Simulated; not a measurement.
A starting guess for Y2Ge:

```xyz
6
Lattice="5.0784 0.0000 0.0000 -2.5392 4.3980 0.0000 0.0000 0.0000 6.2225" Properties=species:S:1:pos:R:3 pbc="T T T"
Ge     0.0000     2.9320     1.5556
Ge     2.5392     1.4660     4.6668
Y      0.0000     0.0000     0.0000
Y      0.0000     0.0000     3.1112
Y      0.0000     2.9320     4.6668
Y      2.5392     1.4660     1.5556
```

Question: What pressure does DFT-PBE with PAW potentials find here?

Answer: 4.2 GPa.

Question: Cell and atoms are relaxed under the start's symmetry. What changes?

Answer: The volume grows by 6.1 % and the energy changes by -18 meV/atom; space group P6_3/mmc. Structure at the end of this first relaxation, on a coarse k-mesh:
```xyz
6
Lattice="5.1816 0.0000 0.0000 -2.5908 4.4874 0.0000 0.0000 0.0000 6.3405" Properties=species:S:1:pos:R:3 pbc="T T T"
Ge     0.0000     2.9916     1.5851
Ge     2.5908     1.4958     4.7554
Y      0.0000     0.0000     0.0000
Y      0.0000     0.0000     3.1703
Y      0.0000     2.9916     4.7554
Y      2.5908     1.4958     1.5851
```

A made-up cell: these elements were put on the sites of a structure type; neither database checked (COD, Materials Project) lists it. Whether it is the stable phase at ambient conditions was not checked. The PBE relaxation kept the symmetry of its start; its stability against distortions is not shown here. No spin polarisation was allowed.

Potentials: the later of the program's two PAW sets.
